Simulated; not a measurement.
Input:

LaSi₂Ni₂:
```
LaSi2Ni2
1.0
   -2.06001     2.06001     4.84486
    2.06001    -2.06001     4.84486
    2.06001     2.06001    -4.84486
Ni La Si
2 1 2
Direct
  0.75000   0.25000   0.50000
  0.25000   0.75000   0.50000
  0.00000   0.00000   0.00000
  0.36703   0.36703   0.00000
  0.63297   0.63297   0.00000
```

This is the PBE-relaxed structure.

Task: All from DFT-PBE with PAW potentials, unless another level is named. Estimate the electronic character.

Result: metallic (no gap).

Task: Next, the formation energy from the elements (no fitted shifts)?

Result: -778 meV/atom.

Task: Give the density of states at the Fermi level.

Result: 0.70 states/eV per atom (mean over ±0.08 eV).

Space group I4/mmm. The workflow started from an entry of the Crystallography Open Database (COD). Whether it is the stable phase at ambient conditions was not checked. The PBE relaxation kept the symmetry of its start; its stability against distortions is not shown here. The workflow began spin-polarised and lost its moments. The references are the lowest solids computed at this level, not always the standard phases. Scalar-relativistic: spin–orbit coupling is off unless named, which matters more the heavier the elements.

Potentials: the later of the program's two PAW sets.
